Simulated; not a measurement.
## Na2Hg: competing structures

The calculation used DFT PBE, scalar-relativistic, plane waves, PAW. All cells share a 420 eV cutoff and Γ-centred k meshes spaced at most about 0.3 Å⁻¹ (about 0.25 or finer for metals, 2π included). No spin polarisation.

Formation energies are uncorrected and refer to the elements' standard structures at the same level. The references include crystalline Hg.

Temperature and zero-point effects are left out. Only the structures computed here compete, so a lower one can exist. The k mesh leaves some 4 meV/atom of noise in the energy of each metallic cell. Spin–orbit coupling, which can matter for Hg, is left out.

Invented guesses were relaxed alike, and ends that match in structure were merged. ΔE counts from the first row. Coordination counts all near atoms (those within 1.25 times the shortest distance at each site; a plus sign parts nearer from farther groups; a slash parts the counts of unlike sites). The ends were matched against large subsets of the Crystallography Open Database and the Materials Project, so a missing match doesn't prove that a structure is unreported.

```csv
#,reached from,type and space group,atoms,Å³/atom,coordination,ΔE (meV/atom),gap on mesh (eV),in databases
1,InCu2 type (P6_3/mmc),"Ni2In, P6_3/mmc (No. 194)",6,28.6,"Na 11/14, Hg 11",0,0.00,no match
2,Ti2Pd type (I4/mmm),I4/mmm (No. 139),3,29.8,"Na 4+9, Hg 8+4",14,0.00,no match
3,AlB2 type (P6/mmm),P6/mmm (No. 191),3,27.1,"Na 11, Hg 14",53,0.00,no match
4,anti-fluorite type (Fm-3m),"fluorite, Fm-3m (No. 225)",3,33.6,"Na 4+6, Hg 8",62,0.00,no match
5,random cell,P-3m1 (No. 164),3,30.8,"Na 3+9, Hg 6+6",75,0.00,no match
```

The lowest: Space group P6_3/mmc (No. 194), hexagonal, a = 5.415 Å, c = 6.769 Å. Na on a site of symmetry -6m2 is surrounded by 3 Hg at 3.13 Å, 2 Hg at 3.38 Å and 6 Na at 3.55 Å; Na on a site of symmetry -3m is surrounded by 8 Na at 3.38–3.55 Å and 6 Hg at 3.55 Å; Hg has 3 Na at 3.13 Å and 8 Na at 3.38–3.55 Å. Its energy over the elements is −0.19 eV/atom. Whether it is stable depends on the other phases of the system, which aren't compared here. An observed structure of this formula, if there is one, may be missing.

Space group P6_3/mmc (No. 194). a = 5.415 Å, b = 5.415 Å, c = 6.769 Å, α = 90.00°, β = 90.00°, γ = 120.00°
```tsv
atom	site	symmetry	x	y	z
Na	2c	-6m2	0.3333	0.6667	0.2500
Na	2a	-3m.	0.0000	0.0000	0.0000
Hg	2d	-6m2	0.3333	0.6667	0.7500
```

The second: Space group I4/mmm (No. 139), tetragonal, a = 3.764 Å, c = 12.622 Å. Na is surrounded by 4 Hg at 3.25 Å and 9 Na at 3.71–3.76 Å; Hg is surrounded by 8 Na at 3.25 Å and 4 Hg at 3.76 Å. Counting all near atoms, the first has Na 11/14, Hg 11 and the second has Na 4+9, Hg 8+4. Shaken at random and relaxed again, row 1 came back. Cells without such a test can be saddle points.

```cif
data_structure
_symmetry_space_group_name_H-M 'I4/mmm'
_symmetry_Int_Tables_number 139
_cell_length_a 3.7641
_cell_length_b 3.7641
_cell_length_c 12.6222
_cell_angle_alpha 90.000
_cell_angle_beta 90.000
_cell_angle_gamma 90.000
_cell_volume 178.84
loop_
_atom_site_label
_atom_site_type_symbol
_atom_site_symmetry_multiplicity
_atom_site_Wyckoff_symbol
_atom_site_fract_x
_atom_site_fract_y
_atom_site_fract_z
_atom_site_occupancy
Na1 Na 4 e 0.00000 0.00000 0.35249 1
Hg1 Hg 2 a 0.00000 0.00000 0.00000 1
```

Some structure types and database cells were kept out of the candidates from the start, so a known form may be missing.
